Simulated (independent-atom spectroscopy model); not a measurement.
**InPt₃: neutron scattering length density**

Material: InPt₃, density 18.329 g/cm³ (from a cell in the Crystallography Open Database). Computed from tabulated neutron scattering lengths and cross sections; absorption goes as the wavelength, and magnetic scattering is left out. The compound holds a resonant absorber, so the scattering length and the 1/v rule are uncertain.

Wavelength 6 Å.

| Property | Result |
| --- | --- |
| Scattering length density | 5.18 × 10⁻⁶ Å⁻² |
| Absorption coefficient | 11.8 cm⁻¹ |
| Incoherent coefficient | 0.0147 cm⁻¹ |
| N × coherent cross section (no crystal structure) | 0.581 cm⁻¹ |
| 1/e length, absorption and incoherent | 0.845 mm |
| X-ray scattering length density at Cu Kα (rₑNΣf₁, Henke) | 120 × 10⁻⁶ Å⁻² |
